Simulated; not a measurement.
NbRu:
```
NbRu
1.0
    0.00000     2.56725     2.56725
    2.56725     0.00000     2.56725
    2.56725     2.56725     0.00000
Ru Nb
1 1
Cartesian
  0.00000   0.00000   0.00000
  2.56725   2.56725   2.56725
```

Relaxed with PBEsol. Special points in fractions of this cell's reciprocal vectors: Γ (0.000, 0.000, 0.000); X (0.500, 0.000, 0.500); U (0.625, 0.250, 0.625); K (0.375, 0.375, 0.750); L (0.500, 0.500, 0.500); W (0.500, 0.250, 0.750).

Q: List the band energies nearest the Fermi level at these points for plane-wave PAW PBEsol.

A: In eV from the Fermi level; about four levels below and three above (degenerate sets whole), none deeper than 8.9 eV; points with the same levels are listed once.

| k | below | above |
|---|---|---|
| Γ | -4.54 -4.54 -4.10 -4.10 -4.10 | 3.50 3.50 3.50 |
| X | -3.70 -2.66 -0.68 -0.68 | 0.05 2.03 2.03 |
| U | -2.86 -2.59 -2.51 -1.14 | 0.89 1.91 2.19 |
| L | -0.99 -0.99 -0.76 -0.76 | 1.36 1.43 1.43 |
| W | -3.30 -3.18 -1.01 -0.65 | 0.13 1.89 1.89 |

Space group Fm-3m (rock salt). The start of the workflow was typed in or built on a structure type; neither database checked (COD, Materials Project) lists it. COD files the formula under space group No. 123, 221, so this cell is another polymorph or a model. Its standing as an ambient phase is unchecked. Symmetry was held in the PBEsol relaxation. At this level the phase is mechanically unstable. The run is not spin-polarised. Its formation energy is positive at this level, so the cell may be metastable or incomplete. Spin–orbit coupling is left out wherever it is not named.

Potentials: the earlier of the program's two PAW sets. The files were generated under PBE; for other functionals the program regenerates the frozen cores, and for LDA and PBEsol the local potential too.
